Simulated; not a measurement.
GaN in space group P6_3/mmc (No. 194; Ga on 2d, N on 2b) at seven volumes, DFT-LDA with PAW potentials, shape and atoms relaxed at each. One row is withheld.

| V (Å³/atom) | P (GPa) |
|---|---|
| 14.894 | 2.15 |
| 15.385 | 1.17 |
| 15.876 | ? |
| 16.367 | 0.00 |
| 16.858 | -0.37 |
| 17.349 | -0.53 |
| 17.840 | -0.65 |

Q: Fit the shown pressures and predict the withheld one.

A: P = (3/2)B₀(x^(7/2) − x^(5/2))[1 + (3/4)(B′ − 4)(x − 1)] with x = (V₀/V)^(2/3). Least squares on the six rows gives V₀ = 16.346 Å³/atom, B₀ = 13.7 GPa, B′ = 12.39. At V = 15.876, x = 1.0196 and P = 0.48 GPa. The run itself gave 0.48 GPa.

The first step of the workflow began from a Materials Project structure, measured or hypothetical; the Crystallography Open Database copy checked does not list it. It is not the phase usual at ambient conditions (space group No. 186, 216). The LDA relaxation kept the symmetry of its start; phonons on a q-mesh show weakly imaginary modes. A crystal of weakly bound layers computed without a dispersion correction: the cell and the soft elastic constants depend strongly on that.

Potentials: the earlier of the program's two PAW sets. The files were generated under PBE; for other functionals the program regenerates the frozen cores, and for LDA and PBEsol the local potential too.
